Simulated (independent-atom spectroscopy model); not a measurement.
X-ray reflectivity of Nb₂O₅ / MgO

Simulated: specular X-ray reflectivity by Parratt recursion with Névot-Croce roughness and Henke factors; no beam divergence or background; θ is the grazing angle of incidence, not 2θ. Photon energy 6930.3 eV; layers from the top.

| layer | density (g/cm³) | thickness (nm) | roughness of its top (nm) |
| --- | --- | --- | --- |
| Nb₂O₅ | 4.3 | 2.57 | 0.21 |
| MgO | 3.58 | substrate | 0.6 |

(θ (°), log₁₀ R): (0.100, -0.01), (0.150, -0.02), (0.200, -0.03), (0.250, -0.04), (0.300, -0.06), (0.350, -0.77), (0.400, -1.21), (0.450, -1.50), (0.500, -1.74), (0.550, -1.93), (0.600, -2.10), (0.650, -2.25), (0.700, -2.38), (0.750, -2.50), (0.800, -2.62), (0.850, -2.72), (0.900, -2.83), (0.950, -2.92), (1.000, -3.02), (1.050, -3.10), (1.100, -3.19), (1.150, -3.28), (1.200, -3.36), (1.250, -3.44), (1.300, -3.52), (1.350, -3.60), (1.400, -3.67), (1.450, -3.75), (1.500, -3.82), (1.550, -3.89), (1.600, -3.96), (1.650, -4.03), (1.700, -4.09), (1.750, -4.16), (1.800, -4.22), (1.850, -4.28), (1.900, -4.33), (1.950, -4.39), (2.000, -4.44), (2.050, -4.49)

The reflectivity stays below one half from 0.35° on. Away from its ends the grid shows no minima deeper than 0.02 in log₁₀ R, and log₁₀ R is -4.5 at 2.05°.
